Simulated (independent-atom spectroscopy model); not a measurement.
Calculated thin-foil intensities (RBEB ionisation, xraylib yields and rates) for an ideal detector. Only a fixed set of main lines is modelled (Kα, Kβ; from Sc Lℓ, Lη, Lα, Lβ1-4,6,15, Lγ1-3; from Gd Mα and Mβ, which are rough), and Siegbahn partners within 80 eV are merged at their weighted mean. Lines under 0.5 % are left out. Conditions: 200 keV beam, spectrum up to 40 keV.

Question: Every element of the compound shows at least one peak. Which elements are present, and in what ratio?

| energy (keV) | relative intensity |
| --- | --- |
| 0.615 | 7.8 |
| 0.628 | 2.1 |
| 0.705 | 73.5 |
| 0.718 | 21.0 |
| 0.792 | 4.2 |
| 1.204 | 1.5 |
| 1.245 | 0.56 |
| 1.379 | 33.2 |
| 1.419 | 14.2 |
| 1.490 | 2.0 |
| 3.335 | 2.3 |
| 3.606 | 0.77 |
| 3.768 | 60.3 |
| 4.029 | 27.2 |
| 4.101 | 11.2 |
| 4.302 | 8.0 |
| 4.572 | 3.7 |
| 4.829 | 2.3 |
| 6.400 | 100.0 |
| 7.058 | 13.4 |
| 11.208 | 25.1 |
| 12.494 | 3.8 |
| 27.202 | 5.7 |
| 27.472 | 10.6 |
| 30.978 | 3.0 |
| 31.704 | 0.60 |

In this model the signal per atom, relative to the largest, is 1.00 for the peak at 6.400, 0.997 for the peak at 1.379, 0.905 for the peak at 3.768.

Answer: Fe₃Te₂Se. Assignments: 0.615 Fe Lℓ, 0.628 Fe Lη, 0.705 Fe Lα1,2, 0.718 Fe Lβ1, 0.792 Fe Lβ3,4, 1.204 Se Lℓ, 1.245 Se Lη, 1.379 Se Lα1,2, 1.419 Se Lβ1, 1.490 Se Lβ3,4, 3.335 Te Lℓ, 3.606 Te Lη, 3.768 Te Lα1,2, 4.029 Te Lβ1, 4.101 Te Lβ3,4, 4.302 Te Lβ2,15, 4.572 Te Lγ1, 4.829 Te Lγ2,3, 6.400 Fe Kα1,2, 7.058 Fe Kβ1,3, 11.208 Se Kα1,2, 12.494 Se Kβ1,3, 27.202 Te Kα2, 27.472 Te Kα1, 30.978 Te Kβ1,3, 31.704 Te Kβ2. Intensity over signal per atom gives Fe 100.0/1.00 ≈ 100, Se 33.2/0.997 ≈ 33, Te 60.3/0.905 ≈ 67, in the ratio 3 : 1 : 2.
